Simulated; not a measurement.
# Data sheet: FeCo₃ (DFT)

FeCo₃:
```
CELL_PARAMETERS angstrom
      2.47241     0.00000     0.00000
      0.00000     2.47241     0.00000
      0.00000     0.00000     7.25114
ATOMIC_POSITIONS crystal
  Fe 0.00000 0.00000 0.00000
  Co 0.50000 0.50000 0.73914
  Co 0.50000 0.50000 0.26086
  Co 0.00000 0.00000 0.50000
```
The run is spin-polarised; directions of the spins, atom by atom: ↑ ↑ ↑ ↑.

Space group P4/mmm (No. 123); conventional cell a = 2.472 Å, b = 2.472 Å, c = 7.251 Å, α = 90.00°, β = 90.00°, γ = 90.00°.

Method: r²SCAN (plane waves, PAW). Geometry: relaxed at this level of theory. Other levels are named where they apply.

### Cell and energy

- Volume per atom = 11.08 Å³
- Density = 8.72 g/cm³
- Formation energy from the elements (no fitted shifts) = 0.001 eV/atom

### Electronic structure

Electronic character: metallic (no gap)
Density of states at the Fermi level: 0.63 states/eV per atom (mean over ±0.08 eV)

### Magnetism

* **Magnetic order**: ferromagnetic
* **Net moment**: 2.05 μB per atom

### Charges

- Bader charges = Fe +0.18, Co -0.08 to -0.02 e

The workflow started from a Materials Project entry (that database holds measured and hypothetical structures alike); the Crystallography Open Database copy checked does not list it. Its standing as an ambient phase is unchecked. The cell was relaxed with r²SCAN under the symmetry of its start; its stability against distortions is not shown here. Magnetic state: ferromagnetic, chosen from 4 collinear starts compared on coarse meshes (ties went to the first, and starts can fall back to one state), not a proven ground state. Other orbital occupations within this spin state were not tried. For itinerant 3d metals, meta-GGAs of the SCAN family and hybrids are commonly reported to give too large moments. Axis ratios of metals converge slowly with the k-mesh, so a and c are less sure than the volume. The references are the lowest solids computed at this level, not always the standard phases.

Potentials: the later of the program's two PAW sets.
